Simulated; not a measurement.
MgSe:
```cif
data_Mg4Se4
_chemical_formula_sum 'Mg4 Se4'
_space_group_name_H-M_alt 'Fm-3m'
_space_group_IT_number 225
_space_group_name_Hall '-F 4 2 3'
_cell_length_a 5.44963
_cell_length_b 5.44963
_cell_length_c 5.44963
_cell_angle_alpha 90.000
_cell_angle_beta 90.000
_cell_angle_gamma 90.000
loop_
_atom_site_label
_atom_site_type_symbol
_atom_site_symmetry_multiplicity
_atom_site_Wyckoff_symbol
_atom_site_fract_x
_atom_site_fract_y
_atom_site_fract_z
_atom_site_occupancy
Mg1 Mg 4 b 0.50000 0.50000 0.50000 1
Se1 Se 4 a 0.00000 0.00000 0.00000 1
```
(The calculation used a cell of 2 atoms; values per cell refer to that cell.)

Relaxed with PBEsol.

**Question.** Give the optical modes at the zone centre with their infrared and Raman activity from DFPT, DFT-PBEsol with PAW potentials.

**Answer.** Transverse frequencies, without the LO–TO term; a row sums one degenerate level.

```
ω (cm⁻¹)  degeneracy  IR ((D/Å)²/amu)  Raman (Å⁴/amu)  activity  symmetry
--------  ----------  ---------------  --------------  --------  --------
189                3            22.06               0        IR       T1u
```

**Question.** How high does the top mode go among those that the LO–TO term moves?

**Answer.** 306 cm⁻¹ for q along x.

The PBEsol relaxation kept the symmetry of its start; phonons on a q-mesh show no instability. The volume moved by -30 % from the start of the relaxation.

Potentials: the later of the program's two PAW sets.
